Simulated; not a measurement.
**BaIn$_{9}$Ir$_{2}$: vacancy hop by nudged elastic band**

Launch command:

```bash
dft run input.yaml --threads 4 --pin off --max-ram 8192MiB --backend cpu --events-out ev --progress --plain --runs-dir out
```

The input file (plane waves):

```yaml
crystal:
  lattice:
    - [4.446871, 7.702205, 0.0]
    - [-4.446871, 7.702205, 0.0]
    - [0.0, 0.0, 8.576754]
  atoms:
    - { symbol: Ir, position: [0.66891496, 0.66302619, 0.00037846] }
    - { symbol: Ir, position: [0.33052314, 0.33282602, 0.00331063] }
    - { symbol: Ba, position: [-0.00402263, 0.00290497, 0.0033694] }
    - { symbol: In, position: [0.4152754, 0.79313542, 0.2462231] }
    - { symbol: In, position: [0.20937645, 0.20588877, 0.24764252] }
    - { symbol: In, position: [0.79336836, 0.41139782, 0.25487136] }
    - { symbol: In, position: [0.58633301, 0.2063902, 0.25080869] }
    - { symbol: In, position: [0.79249912, 0.79251646, 0.24672421] }
    - { symbol: In, position: [0.20584916, 0.58526331, 0.2514141] }
    - { symbol: In, position: [0.00111462, 0.49826977, 1.303e-05] }
    - { symbol: In, position: [0.49954184, 0.49953568, 0.00137676] }
    - { symbol: In, position: [0.4987287, 4.438e-05, -0.00089273] }
    - { symbol: Ir, position: [0.33201119, 0.33527296, 0.49583383] }
    - { symbol: Ba, position: [0.00367283, -0.00092696, 0.49784313] }
    - { symbol: In, position: [0.4148644, 0.7924784, 0.75272367] }
    - { symbol: In, position: [0.20683462, 0.20947224, 0.75119841] }
    - { symbol: In, position: [0.79097576, 0.41474897, 0.7470205] }
    - { symbol: In, position: [0.58697852, 0.20759701, 0.74685993] }
    - { symbol: In, position: [0.78907841, 0.79208074, 0.74622112] }
    - { symbol: In, position: [0.20500216, 0.58964603, 0.74856314] }
    - { symbol: In, position: [-0.00175029, 0.49870485, 0.50284809] }
    - { symbol: In, position: [0.49925399, 0.50464481, 0.49809927] }
    - { symbol: In, position: [0.49952542, 0.00176645, 0.50322712] }
kpoints:
  mp_grid: { grid: [2, 2, 2] }
magnetization:
  spin_polarized: false
scf:
  occupations: { method: cold, width: 0.15 }
hamiltonian:
  pseudopotentials: { kind: paw }
  xc: pbe
basis:
  ecutwfc: 420
neb:
  images: 5
  relax_end_points: true
  climbing: true
  f_tol: 0.05
  max_iterations: 40
  order_check: false
  final_atoms:
    - { symbol: Ir, position: [0.66904652, 0.67152552, 0.49820876] }
    - { symbol: Ir, position: [0.33052314, 0.33282602, 0.00331063] }
    - { symbol: Ba, position: [-0.00402263, 0.00290497, 0.0033694] }
    - { symbol: In, position: [0.4152754, 0.79313542, 0.2462231] }
    - { symbol: In, position: [0.20937645, 0.20588877, 0.24764252] }
    - { symbol: In, position: [0.79336836, 0.41139782, 0.25487136] }
    - { symbol: In, position: [0.58633301, 0.2063902, 0.25080869] }
    - { symbol: In, position: [0.79249912, 0.79251646, 0.24672421] }
    - { symbol: In, position: [0.20584916, 0.58526331, 0.2514141] }
    - { symbol: In, position: [0.00111462, 0.49826977, 1.303e-05] }
    - { symbol: In, position: [0.49954184, 0.49953568, 0.00137676] }
    - { symbol: In, position: [0.4987287, 4.438e-05, -0.00089273] }
    - { symbol: Ir, position: [0.33201119, 0.33527296, 0.49583383] }
    - { symbol: Ba, position: [0.00367283, -0.00092696, 0.49784313] }
    - { symbol: In, position: [0.4148644, 0.7924784, 0.75272367] }
    - { symbol: In, position: [0.20683462, 0.20947224, 0.75119841] }
    - { symbol: In, position: [0.79097576, 0.41474897, 0.7470205] }
    - { symbol: In, position: [0.58697852, 0.20759701, 0.74685993] }
    - { symbol: In, position: [0.78907841, 0.79208074, 0.74622112] }
    - { symbol: In, position: [0.20500216, 0.58964603, 0.74856314] }
    - { symbol: In, position: [-0.00175029, 0.49870485, 0.50284809] }
    - { symbol: In, position: [0.49925399, 0.50464481, 0.49809927] }
    - { symbol: In, position: [0.49952542, 0.00176645, 0.50322712] }
```

Origin of the cell: a database entry, scaled a little.

The cell is 1×1×2 cells of BaIn9Ir2 with one Ir taken out; atom 1 (Ir) hops into the empty site, 4.27 Å away before the end points are relaxed. All atoms were shaken by about 0.02 Å first.

Output (shortened):

```
Warning: neb: disabling space-group detection — the band's intermediate images generally break the endpoint symmetry, so no spatial operation reduces the k-mesh or symmetrises the density, ex […]
Pseudopotentials: kind: paw
Pseudopotential: Ir, paw, valence charge 17, recommended cutoff 420 eV (normal), Ir.paw
Pseudopotential: Ba, paw, valence charge 10, recommended cutoff 420 eV (normal), Ba.paw
Pseudopotential: In, paw, valence charge 13, recommended cutoff 420 eV (normal), In.paw
Functional definition: PBE
  exchange = pbe_x(kappa = kappa, mu = beta*pi^2/3)
  correlation = pbe_c(beta = beta)
parallel-image band execution: 2 concurrent image workers
NEB image 0
Crystal: 23 atoms, lattice volume = 587.520 Å³
Basis set: ecut = 420 eV, 11531 PW (Γ), exchange–correlation on 120×120×120 points (8 copies of the dense FFT grid, shifted against one another)
[… 9 lines left out …]
Initial density: superposition of atomic densities (neutral atoms: chi_scale 0, normalization atom), corrected by the library's trained network
Functional: x = pbe(κ = 0.804, μ = 0.219515), c = pbe(β = 0.066725)
SCF iter   1: F=—  HF=-148470.619018 eV  Δρ=3.50e-3  dr2=2.71e-1
SCF iter   2: F=—  HF=-148470.600379 eV  S|Δr|=    0.00e0  Δρ=2.28e-3  dr2=1.51e-1
SCF iter   3: F=—  HF=-148470.574474 eV  S|Δr|=    0.00e0  Δρ=5.77e-4  dr2=6.54e-3
[… 3 lines left out …]
SCF iter   7: F=—  HF=-148470.573503 eV  S|Δr|=    0.00e0  Δρ=9.98e-6  dr2=1.12e-6  defer=17
SCF iter   8: F=—  HF=-148470.573503 eV  S|Δr|=    0.00e0  Δρ=3.26e-6  dr2=1.73e-7  defer=17
SCF iter   9: F=-148470.573503 eV  HF=-148470.573503 eV  S|Δr|=    0.00e0  Δρ=1.06e-6  dr2=2.79e-8
NEB iter   1: max|band force component| = 2.178e1 eV/Å  barrier→ = 15.0996 eV  barrier← = 15.0995 eV  Δτ_max = 0.1996 Å  (67 SCF iters)
NEB iter   2: max|band force component| = 9.268e0 eV/Å  barrier→ = 6.1266 eV  barrier← = 6.1266 eV  Δτ_max = 0.1498 Å  (43 SCF iters)
NEB iter   3: max|band force component| = 4.368e0 eV/Å  barrier→ = 3.1220 eV  barrier← = 3.1220 eV  Δτ_max = 0.1334 Å  (40 SCF iters)
NEB iter   4: max|band force component| = 1.775e0 eV/Å  barrier→ = 1.9151 eV  barrier← = 1.9151 eV  Δτ_max = 0.0955 Å  (40 SCF iters)
NEB iter   5: max|band force component| = 6.052e-1 eV/Å  barrier→ = 1.5982 eV  barrier← = 1.5982 eV  Δτ_max = 0.0775 Å  (36 SCF iters)
NEB iter   6: max|band force component| = 1.977e-1 eV/Å  barrier→ = 1.5480 eV  barrier← = 1.5480 eV  CI = image 3  Δτ_max = 0.0311 Å  (38 SCF iters)
NEB iter   7: max|band force component| = 7.021e-2 eV/Å  barrier→ = 1.5238 eV  barrier← = 1.5238 eV  CI = image 3  Δτ_max = 0.0137 Å  (35 SCF iters)
NEB iter   8: max|band force component| = 3.223e-2 eV/Å  barrier→ = 1.5204 eV  barrier← = 1.5204 eV  CI = image 3  Δτ_max = 0.1987 Å  (29 SCF iters)
NEB iter   9: max|band force component| = 8.762e-1 eV/Å  barrier→ = 1.5209 eV  barrier← = 1.5209 eV  CI = image 3  Δτ_max = 0.0997 Å  (8 SCF iters)
NEB iter  10: max|band force component| = 2.951e-1 eV/Å  barrier→ = 1.5000 eV  barrier← = 1.5000 eV  CI = image 3  Δτ_max = 0.1984 Å  (37 SCF iters)
NEB iter  11: max|band force component| = 1.476e-1 eV/Å  barrier→ = 1.4952 eV  barrier← = 1.4952 eV  CI = image 3  Δτ_max = 0.1970 Å  (37 SCF iters)
NEB iter  12: max|band force component| = 1.825e-1 eV/Å  barrier→ = 1.4814 eV  barrier← = 1.4814 eV  CI = image 3  Δτ_max = 0.0999 Å  (40 SCF iters)
NEB iter  13: max|band force component| = 1.172e-1 eV/Å  barrier→ = 1.4587 eV  barrier← = 1.4587 eV  CI = image 3  Δτ_max = 0.1975 Å  (38 SCF iters)
NEB iter  14: max|band force component| = 2.327e-1 eV/Å  barrier→ = 1.4763 eV  barrier← = 1.4763 eV  CI = image 3  Δτ_max = 0.1118 Å  (39 SCF iters)
NEB iter  15: max|band force component| = 3.121e-1 eV/Å  barrier→ = 1.4995 eV  barrier← = 1.4995 eV  CI = image 3  Δτ_max = 0.1979 Å  (36 SCF iters)
NEB iter  16: max|band force component| = 1.660e0 eV/Å  barrier→ = 1.4970 eV  barrier← = 1.4970 eV  CI = image 4  Δτ_max = 0.1994 Å  (40 SCF iters)
NEB iter  17: max|band force component| = 5.618e-1 eV/Å  barrier→ = 1.5127 eV  barrier← = 1.5127 eV  CI = image 3  Δτ_max = 0.0928 Å  (41 SCF iters)
NEB iter  18: max|band force component| = 9.682e-2 eV/Å  barrier→ = 1.4806 eV  barrier← = 1.4806 eV  CI = image 3  Δτ_max = 0.0325 Å  (36 SCF iters)
NEB iter  19: max|band force component| = 5.709e-2 eV/Å  barrier→ = 1.4794 eV  barrier← = 1.4794 eV  CI = image 3  Δτ_max = 0.0112 Å  (33 SCF iters)
NEB iter  20: max|band force component| = 1.921e-2 eV/Å  barrier→ = 1.4786 eV  barrier← = 1.4786 eV  CI = image 3  Δτ_max = 0.0000 Å  (28 SCF iters)
--- NEB band (7 images, 20 band iterations, 741 SCF iterations, 55 more in tests of the images' electronic states and relaxations of end points) ---
  forward barrier  = 1.478573 eV
  backward barrier = 1.478569 eV
  lagrangian_above_aufbau_ev (what the smearing adds, to first order; not taken off the barriers): saddle image -0.011467 eV, end points -0.034874 and -0.034640 eV
  climbing image's point = of an order that was not read
  energies are F+E_penalty+E_count in eV, relative to image 0
  image     s (Å)  Δ vs image 0  max|band force component| (eV/Å)
      0    0.0000      0.000000                                 —
      1    0.8424      0.267244                          5.500e-3
      2    1.6847      1.079415                          9.381e-3
  *   3    2.5271      1.478573                          1.921e-2
      4    3.6931      1.440567                          7.481e-3
      5    4.8590      0.622929                          6.232e-3
      6    6.0247      0.000004                                 —
```

The converged band:

```json
{"image": "0", "path over all atoms (Å)": "0.00", "ΔF (eV)": "0.000", "Ir x": "0.00", "y": "10.27", "z (Å)": "0.00"}
{"image": "1", "path over all atoms (Å)": "0.84", "ΔF (eV)": "0.267", "Ir x": "-0.01", "y": "10.27", "z (Å)": "0.41"}
{"image": "2", "path over all atoms (Å)": "1.68", "ΔF (eV)": "1.079", "Ir x": "0.04", "y": "10.31", "z (Å)": "1.06"}
{"image": "3", "path over all atoms (Å)": "2.53", "ΔF (eV)": "1.479", "Ir x": "0.06", "y": "10.33", "z (Å)": "1.73"}
{"image": "4", "path over all atoms (Å)": "3.69", "ΔF (eV)": "1.441", "Ir x": "-0.16", "y": "10.18", "z (Å)": "2.68"}
{"image": "5", "path over all atoms (Å)": "4.86", "ΔF (eV)": "0.623", "Ir x": "-0.05", "y": "10.24", "z (Å)": "3.61"}
{"image": "6", "path over all atoms (Å)": "6.02", "ΔF (eV)": "0.000", "Ir x": "0.00", "y": "10.27", "z (Å)": "4.29"}
```

Highest image (3), forces in eV/Å:

```xyz
23
Lattice="4.447 7.702 0.000 -4.447 7.702 0.000 0.000 0.000 8.577" Properties=species:S:1:pos:R:3:forces:R:3 pbc="T T T" image=3
Ir    0.060   10.332    1.733    0.011    0.020   -0.002
Ir    0.044    5.173    0.005   -0.002   -0.002   -0.001
Ba   -0.233   -0.184   -0.099    0.007   -0.007   -0.003
In   -2.206    8.995    1.880   -0.004   -0.003    0.004
In   -0.019    3.255    2.058    0.000   -0.002    0.001
In    2.188    8.963    2.454   -0.001   -0.001   -0.010
In    1.593    6.050    2.273   -0.003   -0.002    0.000
In   -0.036   12.823    2.565    0.000   -0.001    0.001
In   -1.640    6.055    2.096   -0.002    0.000    0.003
In   -2.515    3.722    0.052   -0.001    0.001    0.002
In    0.215    7.997    0.101    0.002    0.002   -0.006
In    2.598    3.917    0.097    0.004    0.002    0.000
Ir   -0.047    5.095    4.285    0.002    0.000   -0.002
Ba    0.243    0.192    4.503    0.001    0.012    0.000
In   -1.686    9.295    6.653   -0.003   -0.004    0.003
In    0.004    3.242    6.526   -0.001   -0.001    0.000
In    1.717    9.245    6.279    0.000   -0.003    0.007
In    1.628    6.076    6.298   -0.004   -0.002    0.000
In   -0.025   12.284    6.213   -0.001    0.007   -0.001
In   -1.636    6.085    6.491   -0.002   -0.002   -0.001
In   -2.426    3.677    4.201   -0.004   -0.008   -0.007
In   -0.256    8.039    4.167    0.002   -0.006    0.008
In    2.359    3.434    4.169   -0.001   -0.001    0.003
```

Barrier of this path: 1.48 eV forwards, 1.48 eV backwards, after 20 band iterations.

Caveats: no moments, though an odd count or open d shells may carry them; no spin-orbit coupling, though heavy elements are present; the k mesh is coarse if the cell is a metal; a small cell with a neutral vacancy and no spin, whose shape can make like sites unlike; the cell is held at a rescaled volume, and strain moves barriers; the hop was drawn among near neighbours and need not be the easiest path; few images and a loose tolerance, and neither the top nor the ends were tested for their order.

Time: 24 min on 4 threads of Intel(R) Xeon(R) Platinum 8259CL CPU @ 2.50GHz (Skylake/Cascade Lake) (shared host), peak memory 4.6 GiB, from the program's own first density.
